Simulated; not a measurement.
According to r²SCAN+D4 (plane waves, PAW), PbSe in the orthorhombic phase (Cmcm; Pb on 4c, Se on 4c) relaxes to a = 4.291 Å, b = 12.104 Å, c = 4.441 Å. Its formation energy from the elements is -0.64 eV/atom, with no fitted shifts.

It is gapped at this level: 1.21 eV (smallest direct gap 1.23 eV). Gap from r²SCAN+D4 with spin–orbit coupling: 0.74 eV. The electron mass is 0.13, 0.15, 0.20 mₑ (principal values). The hole mass is 0.13, 0.13, 2.0 mₑ (principal values).

The first step of the workflow began from a Materials Project structure, measured or hypothetical; the Crystallography Open Database copy checked does not list it. It is not the phase usual at ambient conditions (space group No. 225). The r²SCAN+D4 relaxation kept the symmetry of its start; whether a distortion lowers the energy is not shown. The references are the lowest solids computed at this level, not always the standard phases. Spin–orbit coupling is left out wherever it is not named.

Potentials: the later of the program's two PAW sets.
